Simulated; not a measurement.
In PBE (plane waves, PAW), Ti3Al in the hexagonal phase (P6_3/mmc; Ti on 6h, Al on 2c) relaxes to a = 5.756 Å, c = 4.654 Å. Ti has 12 nearest neighbours from 2.83 Å (anticuboctahedral); Al has 12 nearest neighbours from 2.84 Å (anticuboctahedral). Against the elements it lies at -0.28 eV/atom, with no fitted shifts.

Electronic character: metallic (no gap).

The bulk modulus is 114 GPa.

The PBE relaxation kept the symmetry of its start. The run is not spin-polarised. Axis ratios of metals converge slowly with the k-mesh, so a and c are less sure than the volume. The references are the lowest solids computed at this level, not always the standard phases.

Potentials: the later of the program's two PAW sets.
